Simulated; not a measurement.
ZnTe (zinc blende, F-43m) at seven volumes, DFT-PBEsol with PAW potentials, scaled uniformly. One row is withheld.

```csv
V (Å³/atom),P (GPa),gap on the k-mesh (eV)
25.388,5.92,1.71
26.225,3.60,1.54
27.062,?,?
27.899,0.00,1.24
28.735,-1.39,1.10
29.572,-2.56,0.97
30.409,-3.55,0.85
```

Task: Fit the shown pressures and predict the withheld one.

Result: P = (3/2)B₀(x^(7/2) − x^(5/2))[1 + (3/4)(B′ − 4)(x − 1)] with x = (V₀/V)^(2/3). Least squares on the six rows gives V₀ = 27.899 Å³/atom, B₀ = 50.3 GPa, B′ = 4.67. At V = 27.062, x = 1.0205 and P = 1.65 GPa. The run itself gave 1.65 GPa.

Task: Do the same for the gap.

Result: A parabola in y = ln(V/V₀) gives E_g = 1.24 + (-4.7)y + (3)y² eV; at y = -0.0305 that is about 1.4 eV. The run gave 1.38 eV.

The PBEsol relaxation kept the symmetry of its start. Scalar-relativistic: spin–orbit coupling is off unless named, which matters more the heavier the elements.

Potentials: the later of the program's two PAW sets.
